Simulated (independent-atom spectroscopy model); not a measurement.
# Li₂Ni₃SbO₈: calculated X-ray and electron spectroscopy data

Density 4.94 g/cm³ (from a DFT-relaxed cell); formula mass 440 g/mol; mass fractions Li 3.2 %, Ni 40.0 %, Sb 27.7 %, O 29.1 %.

**Electron mean free paths.** Computed with TPP-2M (inelastic) and free-atom Dirac partial waves (elastic, transport); the effective attenuation length for overlayers is L = λ(1 − 0.738 ω) with albedo ω = λ/(λ + λ_tr). The TPP-2M gap parameter is set to 0, which shortens the paths if the solid is an insulator. Both formulas are extrapolated above 2 keV.

TPP-2M valence count per formula unit: 85; free-electron plasmon energy 28.1 eV.

| energy (eV) | inelastic λ (nm) | elastic (nm) | transport (nm) | albedo | attenuation length (nm) |
| --- | --- | --- | --- | --- | --- |
| 300 | 0.865 | 0.578 | 1.73 | 0.333 | 0.652 |
| 500 | 1.20 | 0.775 | 3.04 | 0.284 | 0.952 |
| 1110 | 2.15 | 1.27 | 8.39 | 0.204 | 1.83 |
| 2000 | 3.41 | 1.87 | 19.1 | 0.151 | 3.03 |
| 3000 | 4.73 | 2.46 | 34.8 | 0.120 | 4.31 |
| 5000 | 7.20 | 3.53 | 76.0 | 0.087 | 6.74 |
| 6540 | 9.01 | 4.31 | 116 | 0.072 | 8.54 |
| 10000 | 12.9 | 5.88 | 228 | 0.054 | 12.4 |

**Photoelectron survey.** Peak areas are calculated for a homogeneous solid (computed cross sections, dipole angular factors, TPP-2M paths, tabulated binding energies of the elements, no chemical shifts). The TPP-2M gap parameter is set to 0, which shortens the paths if the solid is an insulator. At this photon energy non-dipole terms are ignored and TPP-2M is extrapolated. Listed are full shells bound by more than 14 eV, with kinetic energy above 150 eV and area above 1 % of the strongest (a doublet is listed only if both partners pass the cuts on binding and kinetic energy, and then whole if its stronger partner passes 1 %); Auger lines and the 2s levels of N, O and F are left out, and shallow levels are bands in real solids.

Conditions: photon energy 9251.7 eV, 54.7° between source and analyser.

Peaks as binding energy (eV) (assignment, relative intensity): 66.2 (Ni 3p3/2, 2.8), 68.0 (Ni 3p1/2, 1.5), 95.6 (Sb 4p, 5.9), 110.8 (Ni 3s, 6.7), 153.2 (Sb 4s, 3.4), 528.2 (Sb 3d5/2, 4.6), 532.0 (O 1s, 13.4), 537.5 (Sb 3d3/2, 3.4), 766.4 (Sb 3p3/2, 19.0), 812.7 (Sb 3p1/2, 11.0), 852.7 (Ni 2p3/2, 19.6), 870.0 (Ni 2p1/2, 10.7), 940.0 (Sb 3s, 14.9), 1008.6 (Ni 2s, 42.4), 4132.0 (Sb 2p3/2, 78.4), 4380.0 (Sb 2p1/2, 44.2), 4698.0 (Sb 2s, 44.3), 8333.0 (Ni 1s, 100.0).
